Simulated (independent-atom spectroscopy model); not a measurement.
Simulated ion backscattering from a thin film (Rutherford cross sections with L'Ecuyer screening, mean atomic weights, no energy loss or resonances); ideal resolution, and atoms about as light as the ion give no peak. Conditions: 2 MeV ⁴He ions, scattering angle 150°.

**Question.** Which composition gives this spectrum?

```
energy (keV)  relative intensity
         770                 6.5
        1686                54.5
        1824                81.9
        1841               100.0
```

In this model the signal per atom, relative to the largest, is 0.0109 for the peak at 770, 0.273 for the peak at 1686, 0.819 for the peak at 1824, 1.00 for the peak at 1841.

A. Sr₂DyTaO₆
B. Sr₂Dy₃Ta₂O₈
C. Sr₂Dy₃Ta₂O₆
D. Sr₂Dy₂TaO₆

**Answer.** A. Assignments: 770 O, 1686 Sr, 1824 Dy, 1841 Ta. Intensity over signal per atom gives O 6.5/0.0109 ≈ 600, Sr 54.5/0.273 ≈ 200, Dy 81.9/0.819 ≈ 100, Ta 100.0/1.00 ≈ 100, in the ratio 6 : 2 : 1 : 1.
